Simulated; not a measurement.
Input:

Te$_{2}$Mo:
```
CELL_PARAMETERS angstrom
      3.54189     0.00000     0.00000
     -1.77095     3.06737     0.00000
      0.00000     0.00000     7.90875
ATOMIC_POSITIONS crystal
  Te 0.33333 0.66667 0.77312
  Te 0.33333 0.66667 0.22688
  Mo 0.00000 0.00000 0.00000
```

This is the r²SCAN+D4-relaxed structure.

All from plane-wave PAW r²SCAN+D4, unless another level is named. Give the Bader charges.

Te -0.34, Mo +0.68 e.

Space group P-6m2. The workflow started from a Materials Project entry (that database holds measured and hypothetical structures alike); the Crystallography Open Database copy checked does not list it. It is not the phase usual at ambient conditions (space group No. 194). Symmetry was held in the r²SCAN+D4 relaxation; its stability against distortions is not shown here. No spin polarisation was allowed. Scalar-relativistic: spin–orbit coupling is off unless named, which matters more the heavier the elements.

Potentials: the later of the program's two PAW sets.
